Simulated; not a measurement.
Input for the program (plane-wave DFT, PAW):

```yaml
crystal:
  lattice:
    - [2.8675704526, 0.0, 0.0]
    - [-1.4337852262, 2.4833888591, 0.0]
    - [0.0, 0.0, 5.2891597958]
  atoms:
    - { symbol: Mg, position: [0.0, 0.0, 0.0] }
    - { symbol: Ti, position: [0.66666667, 0.33333333, 0.5] }
basis:
  ecutwfc: 420
kpoints:
  mp_grid: { grid: [18, 18, 8] }
hamiltonian:
  xc: pbe
scf:
  occupations: { method: gaussian, width: 0.1 }
output:
  forces: true
  stress: true
  eigenvalues: true
  populations: true
```

It can be run as
```bash
dft run input.yaml --threads 1 --pin off --backend cpu --events-out ev --progress --plain --runs-dir out  # memory cap (--max-ram) not shown
```

Level of theory: DFT PBE, scalar-relativistic, plane waves, PAW.

Part of what the program printed, abridged:

```
Pseudopotentials: kind: paw
Pseudopotential: Mg, paw, valence charge 10, recommended cutoff 420 eV (normal)
Pseudopotential: Ti, paw, valence charge 12, recommended cutoff 420 eV (normal)
Functional definition: PBE
Crystal: 2 atoms, lattice volume = 37.666 Å³
Basis set: ecut = 420 eV, 737 PW (Γ), exchange–correlation on 40×40×72 points (8 copies of the dense FFT grid, shifted against one another)
Bands: 15, of which v1, the nominal top of the filled ones, is band 11 counted from 1 (10 counted from 0)
Symmetry: 12 space group operations
Space group: P-6m2 (ITA 187), of the structure as read, at distance tolerance 3.4e-5 Å
k-points: 185 of 2592 (time reversal used)
Initial density: superposition of atomic densities (neutral atoms: chi_scale 0, normalization atom), corrected by the library's trained network
Initial wavefunctions: pseudopotential atomic-orbital guess
Functional: x = pbe(κ = 0.804, μ = 0.21951497), c = pbe(β = 0.06672455)
SCF iter   1: F=—  HF=-4423.044611 eV  |F-HF|=—  |Δ(HF+E_count)|=         —  Δρ=4.25e-3  dr2=1.23e-2  ethr=1.77e-3  ⟨swp⟩=5.0  Hψ=12398  notcnv=0
SCF iter   2: F=—  HF=-4423.043224 eV  |F-HF|=—  |Δ(HF+E_count)|=   1.39e-3  Δρ=2.91e-3  dr2=6.30e-3  ethr=5.59e-5  ⟨swp⟩=1.9  Hψ=4703  notcnv=0
SCF iter   3: F=—  HF=-4423.042382 eV  |F-HF|=—  |Δ(HF+E_count)|=   8.42e-4  Δρ=6.57e-4  dr2=7.89e-5  ethr=2.86e-5  ⟨swp⟩=2.0  Hψ=3125  notcnv=0
SCF iter   4: F=—  HF=-4423.042376 eV  |F-HF|=—  |Δ(HF+E_count)|=   6.31e-6  Δρ=1.86e-4  dr2=1.27e-5  ethr=3.59e-7  ⟨swp⟩=2.0  Hψ=4831  notcnv=0
SCF iter   5: F=—  HF=-4423.042378 eV  |F-HF|=—  |Δ(HF+E_count)|=   2.20e-6  Δρ=1.17e-4  dr2=1.76e-5  ethr=5.79e-8  ⟨swp⟩=2.0  Hψ=4836  notcnv=0
SCF iter   6: F=—  HF=-4423.042374 eV  |F-HF|=—  |Δ(HF+E_count)|=   3.72e-6  Δρ=2.56e-5  dr2=1.28e-7  ethr=5.79e-8  ⟨swp⟩=2.0  Hψ=3266  notcnv=0
SCF iter   7: F=-4423.042374 eV  HF=-4423.042374 eV  |F-HF|=2.77e-8  |Δ(HF+E_count)|=   9.40e-8  Δρ=1.08e-5  dr2=1.73e-8  ethr=4.55e-10  ⟨swp⟩=5.4  Hψ=10999  notcnv=0
SCF 1 converged in 7 iterations: F = -4423.042374 eV  dr2 = 1.73e-8
SCF converged after 7 iterations
Free energy (F): -4423.042374 eV
Harris-Foulkes:  -4423.042374 eV  (|F-HF|=2.77e-8)
Internal energy: -4423.032494 eV  (E = F + TS)
E sigma→0 (E₀):  -4423.037434 eV
Entropy (-TS):   -0.009880 eV (-4.940 meV/atom)
Fermi energy:    9.547897 eV
--- Per-component energies (eV) ---
  E_band       = -514.003463
  E_kinetic    = 347.661961
  E_local      = -2427.194316  (includes V_loc(G=0)·N_el)
  E_nonlocal   = 104.707735
  E_hartree    = 908.856627
  E_xc         = -126.038176
  E_vxc        = -158.792096  (∫ρ·V_xc dr)
  E_paw        = -1339.702691  (= ΣΔE_a)
  E_vpaw       = -198.097373  (= ΣTr[D̂ρ^β])
  E_aug_tail   = 0.000116  (compensation charges beyond the density's cutoff)
  E_ewald      = -1891.323751
  E_smearing   = -0.009880  (= −TS)
--- Forces (eV/Å), atoms counted from 1 ---
  atom   1  Mg     0.00000000     0.00000000     0.00000000
  atom   2  Ti     0.00000000     0.00000000     0.00000000
--- Stress (GPa, compression-positive) ---
        2.516362       0.000000       0.000000
        0.000000       2.516362       0.000000
        0.000000       0.000000      -0.905685
  P = ⅓ Tr σ = 1.3757 GPa (13.757 kbar)
--- Band table (eV; the first three rows and the last of 185) ---
  k-point 0: bands = ["-65.6866", "-47.1268", "-32.4210", "-32.4210", "-32.3946", "-23.4624", "-23.0335", "-23.0335", "2.7491", "7.1498", "8.1003", "10.7106", "10.7106", "12.2415", "12.2415"]
  k-point 1: bands = ["-65.6866", "-47.1268", "-32.4210", "-32.4210", "-32.3945", "-23.4626", "-23.0335", "-23.0335", "2.8366", "6.6858", "8.3769", "10.7107", "10.7107", "12.2396", "12.2396"]
  k-point 2: bands = ["-65.6866", "-47.1268", "-32.4210", "-32.4210", "-32.3944", "-23.4631", "-23.0335", "-23.0335", "3.0912", "5.8973", "8.6805", "10.7109", "10.7109", "12.2351", "12.2351"]
  k-point 184: bands = ["-65.6765", "-47.0199", "-32.4772", "-32.4768", "-32.3819", "-23.4328", "-23.4320", "-23.3630", "8.9456", "9.2188", "9.3482", "9.4963", "10.7855", "10.8039", "12.9550"]
--- Löwdin populations: 2 sites ---
  site symbol q [e]
     0     Mg      9.1910
     1     Ti     12.2445
  spilling = 0.025661 (of n_electrons = 22.000000)
```

The run converged.

Run time: the PBE single point behind this (2 atoms in its input) took 7.3 s of wall time on one thread (processor not recorded). The program was a development build.
